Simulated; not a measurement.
In plane-wave PAW LDA, GaN in the hexagonal phase (P6_3mc; Ga on 2a, Ga on 2b, N on 2a, N on 2b) relaxes to a = 3.151 Å, c = 10.283 Å. Ga on 2a has 4 nearest neighbours from 1.93 Å (tetrahedral); Ga on 2b has 4 nearest neighbours from 1.93 Å (tetrahedral); N on 2a has 4 nearest neighbours from 1.93 Å (tetrahedral); N on 2b has 4 nearest neighbours from 1.93 Å (tetrahedral). Its formation energy from the elements is -0.73 eV/atom, with no fitted shifts.

It is gapped at this level: 2.04 eV (direct). The valence maximum lies at Γ and the conduction minimum at Γ. The electron mass is 0.18 mₑ (isotropic).

An equation-of-state fit gives a bulk modulus of 202 GPa. The relaxed-ion elastic constants in GPa are C11 = 366, C12 = 143, C13 = 97.5, C33 = 414, C44 = 96.8. The elastic constants imply a Debye temperature near 630 K. Perturbation theory gives ε∞ = 5.70 (xx = yy), 5.80 (zz). Letting the ions move raises it to ε0 = 9.89 (xx = yy), 10.4 (zz). Born charges are Ga +2.62 to +2.65, N -2.63 e. The phonon dispersion is stable (no imaginary branch). Without the LO–TO term the highest mode at Γ lies at 21.47 THz.

The cell is a constructed one: a structure type filled with these elements. Its sites differ from those of the usual phase in this space group: another stacking or structure type. Symmetry was held in the LDA relaxation. The references are the lowest solids computed at this level, not always the standard phases (solids in place of the gases). Spin–orbit coupling is left out wherever it is not named.

Potentials: the later of the program's two PAW sets.
